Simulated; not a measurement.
Hypothetical Pd (diamond): frozen-phonon scan

Relaxed hypothetical Pd (diamond):

```
Pd
1.0
    0.00000     5.80919     5.80919
    2.90459     0.00000     2.90459
    2.90459     2.90459     0.00000
Pd
4
Direct
  0.37500   0.75000   0.75000
  0.87500   0.75000   0.75000
  0.25000   0.50000   0.50000
  0.75000   0.50000   0.50000
```

The atoms are displaced by Q × the pattern below (from a DFPT mode at L = (0.5, 0.0, 0.0), largest move 1; Q in Å), at fixed cell. (q is in reciprocal vectors of the primitive cell; the cell shown is doubled to hold the pattern.)

```csv
atom,x,y,z
Pd1,-0.577,0.577,0.577
Pd2,0.577,-0.577,-0.577
Pd3,0.577,-0.577,-0.577
Pd4,-0.577,0.577,0.577
```

The numbers are results of PBE (plane waves to 420 eV, PAW, scalar-relativistic), not measurements. k mesh 7×14×14 (Γ-centred), Fermi-Dirac smearing 0.05 eV. E stands for the smeared free energy. With partly filled bands, energies and forces of such displacements shift with the k mesh and the smearing. Pd is run without spin polarisation. Pd was placed on the diamond prototype; in this space group it isn't among the measured cells at hand, so it is a hypothetical phase, unless it forms under other conditions; the measured ambient cells at hand have space group No. 225. Pd was relaxed with its symmetry unable to fall, and the structure is a saddle, not a minimum: by DFPT, other modes at L and X are imaginary (48i and 58i cm⁻¹). The scan follows a stable mode. ΔE is measured from the undisplaced structure.

| Q (Å) | ΔE (meV/cell) | −dE/dQ from forces (eV/Å) |
|---|---|---|
| -0.100 | 47.0 | 0.948 |
| -0.083 | 32.6 | 0.788 |
| -0.067 | 20.8 | 0.627 |
| -0.050 | 11.6 | 0.468 |
| -0.033 | 5.2 | 0.310 |
| -0.017 | 1.3 | 0.155 |
| 0.000 | 0.0 | 0.000 |
| 0.017 | 1.3 | -0.155 |
| 0.033 | 5.2 | -0.310 |
| 0.050 | 11.6 | -0.468 |
| 0.067 | 20.8 | -0.627 |
| 0.083 | 32.6 | -0.788 |
| 0.100 | 47.0 | -0.948 |

Read from the data:

The energy at Q = 0.100 Å comes out as 47.0 meV/cell. Space group of the distorted cell: R-3m (No. 166), lowered from Fd-3m. Symmetry of the curve: even: the same for both signs. Shape of the curve: a single well with its minimum at or next to zero displacement. Harmonic wavenumber from the curvature (finite differences): 77 cm⁻¹. Wavenumber by perturbation theory (DFPT in the primitive cell, on the equivalent 14×14×14 k mesh): 77 cm⁻¹.

The 13 points together took roughly 5 core-minutes.

(For displaced atoms, the force is minus the slope of the energy, and its curvature is a force constant, which sets phonon frequencies.)
